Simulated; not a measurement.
# Is this Zn3Ge stable against decomposition?

Computed with DFT PBE, scalar-relativistic, plane waves, PAW. All cells share a 420 eV cutoff and Γ-centred k meshes spaced at most about 0.3 Å⁻¹ (about 0.25 or finer for metals, 2π included). No spin polarisation.

The zero of energy is the elements' standard structures at the same level; no fitted shifts are applied.

These are static total energies at zero pressure.

The competitors are the elements and 1 reference phase of this chemical system (from databases or known types: Zn2Ge), relaxed at the same level; other known phases may be missing.

The candidate was reached from: random cell.

```
CELL_PARAMETERS angstrom
3.75762 0.00000 0.00000
0.00000 3.75762 0.00000
0.00000 0.00000 5.26131
ATOMIC_POSITIONS crystal
Zn 0.00000 0.00000 0.00000
Zn 0.50000 0.50000 0.00000
Zn 0.50000 0.50000 0.50000
Ge 0.00000 0.00000 0.50000
```

Question: Where does it stand against these competitors?

Answer: Not stable. Its formation energy is 0.242 eV/atom. The lowest competing mixture at this composition is this:

```tsv
phase	space group	source	share of atoms	ΔE_f (eV/atom)
Zn	-	element	0.7500	-0.0039
Ge	-	element	0.2500	-0.0031
```

The lowest database cells of Zn (-0.0039) and Ge (-0.0031) lie slightly below the reference, hence the non-zero entries.

The mixture lies at -0.004 eV/atom, and the candidate lies 0.25 eV/atom above it. The candidate matches no cell in the subsets of the Crystallography Open Database and the Materials Project at hand. A phase this far over the hull is unlikely to be made.
